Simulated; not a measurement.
Data:

TaTe:
```
CELL_PARAMETERS angstrom
      1.77963    -5.03339     0.00000
      1.77963     5.03339     0.00000
      0.00000     0.00000     4.68994
ATOMIC_POSITIONS crystal
  Te 0.63745 0.36255 0.25000
  Ta 0.92135 0.07865 0.25000
  Te 0.36255 0.63745 0.75000
  Ta 0.07865 0.92135 0.75000
```

This is the PBEsol-relaxed structure.

Question: All from PBEsol (plane waves, PAW), unless another level is named. Give the electronic character.

Answer: metallic (no gap).

Question: Predict the formation energy from the elements (no fitted shifts).

Answer: 0.039 eV/atom.

Question: Next, the density of states at the Fermi level?

Answer: 0.80 states/eV per atom (mean over ±0.08 eV).

Question: Predict the gap with spin–orbit coupling.

Answer: none (metallic).

Space group Cmcm. The start of the workflow was typed in or built on a structure type; neither database checked (COD, Materials Project) lists it. Its standing as an ambient phase is unchecked. Symmetry was held in the PBEsol relaxation; its stability against distortions is not shown here. No spin polarisation was allowed. The references are the lowest solids computed at this level, not always the standard phases. Scalar-relativistic: spin–orbit coupling is off unless named, which matters more the heavier the elements.

Potentials: the earlier of the program's two PAW sets. The files were generated under PBE; for other functionals the program regenerates the frozen cores, and for LDA and PBEsol the local potential too.
